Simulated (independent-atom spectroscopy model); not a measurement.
Peak areas are calculated for a homogeneous solid (computed cross sections, dipole angular factors, TPP-2M paths, tabulated binding energies of the elements, no chemical shifts). The TPP-2M gap parameter is set to 0, which shortens the paths if the solid is an insulator. Listed are full shells bound by more than 14 eV, with kinetic energy above 150 eV and area above 1 % of the strongest (a doublet is listed only if both partners pass the cuts on binding and kinetic energy, and then whole if its stronger partner passes 1 %); Auger lines and the 2s levels of N, O and F are left out, and shallow levels are bands in real solids. Conditions: photon energy 1486.7 eV, 90° between source and analyser; density 6.327 g/cm³.

Question: Every element of the compound shows at least one peak. Which elements are present, and in what ratio?

```csv
binding energy (eV),relative intensity
22.6,4.7
28.7,2.3
45.6,2.5
150.5,81.9
162.5,11.9
163.6,6.1
230.9,17.5
284.1,29.7
322.4,13.4
396.0,11.3
1241.1,100.0
1276.9,61.9
```

In this model the signal per atom, relative to the largest, is 1.00 for the peak at 1241.1, 0.117 for the peak at 230.9.

Answer: Tb₂S₃. Assignments: 22.6 Tb 5p3/2, 28.7 Tb 5p1/2, 45.6 Tb 5s, 150.5 Tb 4d, 162.5 S 2p3/2, 163.6 S 2p1/2, 230.9 S 2s, 284.1 Tb 4p3/2, 322.4 Tb 4p1/2, 396.0 Tb 4s, 1241.1 Tb 3d5/2, 1276.9 Tb 3d3/2. Intensity over signal per atom gives Tb 100.0/1.00 ≈ 100, S 17.5/0.117 ≈ 150, in the ratio 2 : 3.
